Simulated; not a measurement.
RuF$_{3}$:
```xyz
8
Lattice="5.1977 0.0000 0.0000 -2.5988 4.5013 0.0000 0.0000 0.0000 31.0000" Properties=species:S:1:pos:R:3 pbc="T T F"
Ru     0.0000     3.0009    15.5000
Ru     2.5988     1.5004    15.5000
F      1.7995     0.0000    14.4292
F      3.3981     0.0000    16.5708
F      1.6991     2.9429    14.4292
F     -1.6991     2.9429    16.5708
F      0.8998     1.5584    16.5708
F     -0.8998     1.5584    14.4292
```
The run is spin-polarised.
The layer is periodic in x and y and isolated along z.

Relaxed with r²SCAN+D4.

Problem. All from plane-wave PAW r²SCAN+D4, unless another level is named. Predict the magnetic order.

Solution. ferromagnetic.

Problem. Give the net moment, averaged over all atoms of the cell.

Solution. 0.25 μB per atom.

Space group P-31m (BiI3-type). The layer was typed in or built on a layer type; whether it exists free-standing was not checked. Symmetry was held in the r²SCAN+D4 relaxation; its stability against distortions is not shown here. Spin order of the final state: ferromagnetic, chosen from 3 collinear starts compared on coarse meshes (ties went to the first, and starts can fall back to one state), not a proven ground state. Other orbital occupations within this spin state were not tried. No Hubbard U is applied.

Potentials: the later of the program's two PAW sets.
